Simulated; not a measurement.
Nb (bcc, W type)

```
Nb
1.0
   -3.24824     3.24824     3.24824
    1.62412    -1.62412     1.62412
    1.62412     1.62412    -1.62412
Nb
2
Direct
  0.00000   0.00000   0.00000
  0.50000   0.00000   0.00000
```

The atoms are displaced by Q × the pattern below (from a DFPT mode at N = (0.5, 0.0, 0.0), largest move 1; Q in Å), at fixed cell. (q is in reciprocal vectors of the primitive cell; the cell shown is doubled to hold the pattern.)

```
atom       x      y      z
----  ------  -----  -----
Nb1    1.000  0.000  0.000
Nb2   -1.000  0.000  0.000
```

These are LDA (plane waves to 420 eV, PAW, scalar-relativistic) values and carry that method's errors. k mesh 19×19×19 (Γ-centred), Fermi-Dirac smearing 0.05 eV. With partly filled bands, energies and forces of such displacements shift with the k mesh and the smearing. Nb is run without spin polarisation. Nb was relaxed with its symmetry unable to fall. The relaxation of Nb began in P-1 and ended in this group.

At one point of the scan the forces (eV/Å) are:

| atom | Fx | Fy | Fz |
|---|---|---|---|
| Nb1 | 1.342 | 0.000 | 0.000 |
| Nb2 | -1.342 | 0.000 | 0.000 |

Question: Which point is it?
A) Q = -0.187 Å
B) Q = -0.047 Å
C) Q = -0.280 Å
D) Q = -0.093 Å

Answer: C, Q = -0.280 Å

(A displaced cell: forces are minus the slopes of the energy, force constants its curvatures, and phonons follow from these.)
